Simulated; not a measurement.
NiO (CsCl type, Pm-3m), DFT-PBEsol with PAW potentials, all energies at zero smearing, with the estimated change up to a 700 eV cutoff added, with one set of potentials and settings (totals compare only within such a set). Cell of 4 atoms (2 Ni, 2 O): -12726.884 eV.

```json
[
 {"element": "Ni", "reference phase": "Fm-3m, 1 atoms in the cell, spin-polarised", "E (eV/atom)": "-5804.9838"},
 {"element": "O", "reference phase": "C2/m, 4 atoms in the cell, spin-polarised", "E (eV/atom)": "-558.3609"}
]
```

Formation energy per atom, worked out: (-12726.884 − 2×(-5804.9838) − 2×(-558.3609))/4 = -0.049 eV/atom (-5 kJ per mol of atoms), at 0 K, without zero-point energy or fitted corrections.

A made-up cell: these elements were put on the sites of a structure type; neither database checked (COD, Materials Project) lists it. It is not the phase usual at ambient conditions (space group No. 225). The PBEsol relaxation kept the symmetry of its start, as lowered by the spin order. At this level the phase is mechanically unstable. Spin order of the final state: antiferromagnetic, chosen from 3 collinear starts compared on coarse meshes (ties went to the first, and starts can fall back to one state), not a proven ground state. No Hubbard U is applied. The references are the lowest solids computed at this level, not always the standard phases (solids in place of the gases).

Potentials: the earlier of the program's two PAW sets. The files were generated under PBE; for other functionals the program regenerates the frozen cores, and for LDA and PBEsol the local potential too.
